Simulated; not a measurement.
The relaxed structure here is a generated cell of AlN: the first start was made by placing the elements on the sites of a structure type, and the end was not matched to a known phase here, so it may be hypothetical. Known forms of AlN include space group No. 186, 216.

A relaxed structure of AlN. These are r2SCAN (plane waves to 500 eV, PAW, scalar-relativistic) values and carry that method's errors.

```
CELL_PARAMETERS angstrom
      2.90781     0.00000     0.00000
      0.00000     2.90781     0.00000
      0.00000     0.00000     5.15463
ATOMIC_POSITIONS crystal
  Al 0.00000 0.50000 0.00000
  Al 0.50000 0.00000 0.50000
  N  0.00000 0.00000 0.25000
  N  0.00000 0.00000 0.75000
```

Question: Determine the symmetry and give the standard cell with its independent sites.

Answer: Space group P4₂/mmc (No. 131); a = b = 2.9078 Å, c = 5.1546 Å, α = β = γ = 90.00°

```
atom  site  symmetry       x       y       z
----  ----  --------  ------  ------  ------
Al      2c      mmm.  0.0000  0.5000  0.0000
N       2e      -4m2  0.0000  0.0000  0.2500
```

Question: Give the shortest distances between elements (the closest pairs, up to four, under 3.6 Å).

Answer: Al–N 1.94 Å; N–N 2.58 Å; Al–Al 2.91 Å.

```json
{
  "volume_per_atom": "10.90 Å³",
  "band_gap": "no gap (metallic)",
  "Density of states at the Fermi level": "about 0.20 states/eV/atom (0.05 eV Fermi–Dirac broadening, 16×16×9 k-mesh)"
}
```

No spin polarisation in the result.

The run could not lose the symmetry of its start: the end is stationary, and may be a saddle point rather than a minimum.

All atoms sit on sites fixed by symmetry, so only the cell could relax.
